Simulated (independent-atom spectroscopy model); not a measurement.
## X-ray reflectivity of WSe₂ / Ga₂O₃ / GaN

Calculated: specular X-ray reflectivity by Parratt recursion with Névot-Croce roughness and Henke factors; no beam divergence or background; θ is the grazing angle of incidence, not 2θ. Photon energy 8047.8 eV; layers from the top.

```csv
layer,density (g/cm³),thickness (nm),roughness of its top (nm)
WSe₂,8.9,24.8,0.89
Ga₂O₃,5.01,5.55,0.23
GaN,6.15,substrate,0.2
```

(θ (°), log₁₀ R): (0.080, -0.01), (0.110, -0.02), (0.140, -0.02), (0.170, -0.03), (0.200, -0.03), (0.230, -0.04), (0.260, -0.05), (0.290, -0.06), (0.320, -0.08), (0.350, -0.12), (0.380, -0.23), (0.410, -0.69), (0.440, -1.06), (0.470, -0.95), (0.500, -1.42), (0.530, -2.05), (0.560, -1.58), (0.590, -1.59), (0.620, -1.99), (0.650, -2.66), (0.680, -2.35), (0.710, -2.17), (0.740, -2.29), (0.770, -2.64), (0.800, -3.08), (0.830, -3.05), (0.860, -2.84), (0.890, -2.79), (0.920, -2.92), (0.950, -3.34), (0.980, -4.13), (1.010, -3.52), (1.040, -3.15), (1.070, -3.14), (1.100, -3.45), (1.130, -4.54), (1.160, -4.17), (1.190, -3.52), (1.220, -3.42), (1.250, -3.64), (1.280, -4.29), (1.310, -4.83), (1.340, -4.04), (1.370, -3.85), (1.400, -3.97), (1.430, -4.41), (1.460, -5.44), (1.490, -4.97), (1.520, -4.54), (1.550, -4.48)

The reflectivity stays below one half from 0.41° on. Away from its ends the grid shows 8 minima deeper than 0.02 in log₁₀ R, and log₁₀ R is -4.5 at 1.55°.
